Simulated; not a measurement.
BaTiO$_{3}$:
```yaml
crystal:
  lattice:
    - [5.83046, 0.00000, 0.00000]
    - [-2.91523, 5.04932, 0.00000]
    - [0.00000, 0.00000, 5.09281]
  atoms:
    - { symbol: Ba, position: [0.33333, 0.66667, 0.75000] }
    - { symbol: Ba, position: [0.66667, 0.33333, 0.25000] }
    - { symbol: Ti, position: [0.00000, 0.00000, 0.00000] }
    - { symbol: Ti, position: [0.00000, 0.00000, 0.50000] }
    - { symbol: O, position: [0.14996, 0.29991, 0.25000] }
    - { symbol: O, position: [0.70009, 0.85004, 0.25000] }
    - { symbol: O, position: [0.14996, 0.85004, 0.25000] }
    - { symbol: O, position: [0.85004, 0.70009, 0.75000] }
    - { symbol: O, position: [0.29991, 0.14996, 0.75000] }
    - { symbol: O, position: [0.85004, 0.14996, 0.75000] }
```

Relaxed with PBE. Special points in fractions of this cell's reciprocal vectors: Γ (0.000, 0.000, 0.000); M (0.500, 0.000, 0.000); K (0.333, 0.333, 0.000); A (0.000, 0.000, 0.500); L (0.500, 0.000, 0.500); H (0.333, 0.333, 0.500).

Q: List the band energies nearest the valence-band maximum at these points for DFT-PBE with PAW potentials.

A: In eV from the valence-band maximum; about four levels below and three above (degenerate sets whole), none deeper than 8.9 eV; points with the same levels are listed once.

```json
[
 {"k": "Γ", "below": "-0.35 -0.17 -0.17 0.00", "above": "1.72 2.95 2.95"},
 {"k": "M", "below": "-0.95 -0.33 -0.28 -0.27", "above": "2.01 3.08 3.13"},
 {"k": "K", "below": "-0.80 -0.80 -0.33 -0.28", "above": "2.10 3.12 3.12"},
 {"k": "A", "below": "-0.16 -0.16 -0.16 -0.16", "above": "3.41 3.41 3.50 3.50 3.50 3.50"},
 {"k": "L", "below": "-0.75 -0.75 -0.26 -0.26", "above": "3.39 3.39 3.52 3.52"},
 {"k": "H", "below": "-0.59 -0.59 -0.54 -0.54", "above": "3.37 3.37 3.58 3.58"}
]
```

Space group P6_3/mmc. A made-up cell: these elements were put on the sites of a structure type; the Crystallography Open Database files this formula in space group No. 194, but the cells were not matched. It is not the phase usual at ambient conditions (space group No. 99). The cell was relaxed with PBE under the symmetry of its start; whether a distortion lowers the energy is not shown. The run is not spin-polarised. Spin–orbit coupling is left out wherever it is not named.

Potentials: the later of the program's two PAW sets.
